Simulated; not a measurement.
ScOs$_{2}$ (space group P6_3/mmc)

```yaml
crystal:
  lattice:
    - [5.16582, 0.00000, 0.00000]
    - [-2.58291, 4.47373, 0.00000]
    - [0.00000, 0.00000, 8.44869]
  atoms:
    - { symbol: Sc, position: [0.33333, 0.66667, 0.43291] }
    - { symbol: Sc, position: [0.66667, 0.33333, 0.56709] }
    - { symbol: Sc, position: [0.66667, 0.33333, 0.93291] }
    - { symbol: Sc, position: [0.33333, 0.66667, 0.06709] }
    - { symbol: Os, position: [0.17322, 0.34644, 0.75000] }
    - { symbol: Os, position: [0.82678, 0.65356, 0.25000] }
    - { symbol: Os, position: [0.82678, 0.17322, 0.25000] }
    - { symbol: Os, position: [0.17322, 0.82678, 0.75000] }
    - { symbol: Os, position: [0.65356, 0.82678, 0.75000] }
    - { symbol: Os, position: [0.34644, 0.17322, 0.25000] }
    - { symbol: Os, position: [0.00000, 0.00000, 0.00000] }
    - { symbol: Os, position: [0.00000, 0.00000, 0.50000] }
```

The slice is a (1 -1 0 0) plane (indices of the conventional cell) through the point (0.333, 0.667, 0.067) (fractional), spanned by u = [110] and v = [001] in vectors of this cell: u (5.17 Å) and v (8.45 Å, at 90° to u). It covers one period; positions are fractions (u, v).

The numbers are results of PBEsol (plane waves to 420 eV, PAW, scalar-relativistic), not measurements. k mesh 9×9×5. These are valence fields of a PAW run, semicore shells included where kept as valence: close to a nucleus they are smooth pseudo fields. ScOs2 is run without spin polarisation. ScOs2 was relaxed with its symmetry unable to fall. Spin-orbit coupling is left out, though Os is heavy. This structure of ScOs2 comes from the Materials Project and wasn't matched to a measured cell, so whether it has been observed is unchecked.

Three fields on this plane, each scaled to ten steps between its own extremes (0 low, 9 high; the total valence density on a logarithmic scale, the potential cut 8 eV below its top; x marks points blanked near nuclei; v = 0 in the bottom row):

Map A
```
|xxx6998996xx|
|xx499878994x|
|568999899986|
|985468986458|
|73xx06960xx3|
|40xxx282xxx0|
|50xxx383xxx0|
|850007970005|
|887789998778|
|247998889974|
|xx189878981x|
|xxx6998996xx|
|xxx6998996xx|
|xx0760x0670x|
|x0670xxx0760|
|5796xxxxx697|
|4686xxxxx686|
|xx470xxx074x|
|xxx6841486xx|
|xxx6999996xx|
```

Map B
```
|xxx2888882xx|
|xx058767850x|
|136897679863|
|986677777668|
|96xx56765xx6|
|96xxx686xxx6|
|96xxx686xxx6|
|975656765657|
|777787678777|
|014897679841|
|xx048777840x|
|xxx1899981xx|
|xxx2999992xx|
|xx2476x6742x|
|x1275xxx5721|
|0287xxxxx782|
|0177xxxxx771|
|xx175xxx571x|
|xxx3866683xx|
|xxx1999991xx|
```

Map C
```
|xxx1234321xx|
|xx212333212x|
|222333333322|
|445654345654|
|67xx95459xx7|
|89xxx757xxx9|
|89xxx757xxx9|
|668985458986|
|334543334543|
|332223332223|
|xx312333213x|
|xxx1234321xx|
|xxx2345432xx|
|xx5358x8535x|
|x4249xxx9424|
|0025xxxxx520|
|0125xxxxx521|
|xx348xxx843x|
|xxx2478742xx|
|xxx2244422xx|
```

**Question.** Assign the maps to these fields: electron localisation function (ELF); valence electron density; electrostatic potential energy of an electron, from the cell's mean.

**Answer.** A is the electrostatic potential energy of an electron, from the cell's mean; B is the electron localisation function (ELF); C is the valence electron density.
